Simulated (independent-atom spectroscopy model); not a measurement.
# Electron backscattering and penetration of Zr₃Hg

Material: Zr₃Hg, density 9.164 g/cm³ (from a cell in the Crystallography Open Database). Simulated by single-scattering Monte Carlo in a thick homogeneous target (6000 tracks per energy, so values carry statistical noise): Dirac partial-wave elastic cross sections of free atoms and continuous slowing down by the Joy-Luo formula, without straggling or secondary electrons. Tracks are followed down to 3 % of the beam energy or 100 eV, whichever is larger.

Input settings:

```yaml
task: "sem"
elements: ["Zr", "Hg"]
counts: [3, 1]
density: 9.164   # g/cm^3
beam_energy: [20, 25, 30]   # keV
tilt: 45   # deg
```

Beam tilt 45° from the normal.

| beam (keV) | backscatter coefficient | mean exit energy / beam energy | depth holding 99 % of tracks (nm) | median deposition depth (nm) | radius holding 90 % of exits (nm) |
| --- | --- | --- | --- | --- | --- |
| 20 | 0.50 | 0.78 | 990 | 270 | 550 |
| 25 | 0.53 | 0.79 | 1400 | 390 | 800 |
| 30 | 0.52 | 0.79 | 1900 | 530 | 1100 |

Run: 1.7 s of CPU time on 1 thread of Intel(R) Xeon(R) Processor @ 2.60GHz (shared host), peak memory 0.87 GiB.
